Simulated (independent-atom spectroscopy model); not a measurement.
Simulated for a thin foil from relativistic binary-encounter-Bethe cross sections with tabulated yields, Coster-Kronig feeding and branching; no absorption or detector response. Only a fixed set of main lines is modelled (Kα, Kβ; from Sc Lℓ, Lη, Lα, Lβ1-4,6,15, Lγ1-3; from Gd Mα and Mβ, which are rough), and Siegbahn partners within 80 eV are merged at their weighted mean. Lines under 0.5 % are left out. Conditions: 60 keV beam, spectrum up to 10 keV.

**Question.** Every element of the compound shows at least one peak. Which elements are present, and in what ratio?

```tsv
energy (keV)	relative intensity
1.041	98.8
2.121	100.0
2.203	53.4
8.494	2.4
9.628	4.8
9.713	42.5
```

In this model the signal per atom, relative to the largest, is 0.494 for the peak at 1.041, 1.00 for the peak at 2.121.

**Answer.** Na₂Au. Assignments: 1.041 Na Kα1,2, 2.121 Au Mα1,2, 2.203 Au Mβ, 8.494 Au Lℓ, 9.628 Au Lα2, 9.713 Au Lα1. Intensity over signal per atom gives Na 98.8/0.494 ≈ 200, Au 100.0/1.00 ≈ 100, in the ratio 2 : 1.
